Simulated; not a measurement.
# TlBi: what symmetry allows forces and stress to be

```yaml
crystal:
  lattice:
    - [3.99171, 0.00000, 0.00000]
    - [0.00000, 3.99171, 0.00000]
    - [0.00000, 0.00000, 3.99171]
  atoms:
    - { symbol: Tl, position: [0.00000, 0.05637, 0.00000] }
    - { symbol: Bi, position: [0.50000, 0.50000, 0.50000] }
```

Theory: DFT PBEsol, scalar-relativistic, plane waves, PAW.

Settings: cutoff 420 eV, Γ-centred mesh 10×10×10 on the computed 2-atom cell, Gaussian smearing of 0.10 eV; no spin polarisation.

This distorted cell has space group P4mm, with 8 operations.

Problem. Without a calculation: in which directions can each atom feel a force?

Solution. A force must be left unchanged by every operation that keeps its atom in place, so it lies in the space that those operations leave fixed. Atoms that the group maps onto each other feel forces of one size.
| atom | site symmetry | operations at the site | equivalent to atom | allowed force (Cartesian) |
| --- | --- | --- | --- | --- |
| Tl1 | 4mm | 8 | 1 | along (0.00, 1.00, 0.00) |
| Bi2 | 4mm | 8 | 2 | along (0.00, 1.00, 0.00) |

That leaves 2 independent force components of 6, tied by 1 condition that the forces sum to zero, so 1 remains. A relaxation in this cell that keeps the symmetry moves the atoms in these directions alone.

Problem. And the stress tensor?

Solution. It must be invariant under the point group, which leaves 2 independent components: yz, xz, xy vanish; xx = zz.

Problem. Do the computed values obey this?

Solution. Yes. Forces (eV/Å):
```
Tl1  0.000 -0.237  0.000
Bi2  0.000  0.237  0.000
```

Stress (GPa, compression positive, xx yy zz yz xz xy): -2.24 -2.96 -2.24 0.00 0.00 0.00. The program imposes the same operations on density, forces and stress, so this confirms the analysis and is no independent test of the calculation.

Spin–orbit coupling is left out, which can shift energies with elements as heavy as these.

Cost: the PBEsol single point behind this (2 atoms in its input) took 30 s of wall time on one thread (processor not recorded). Launch command: `dft run input.yaml --threads 1 --pin off --max-ram 1331MiB --backend cpu --events-out ev --progress --plain --runs-dir out`. The program was a development build.
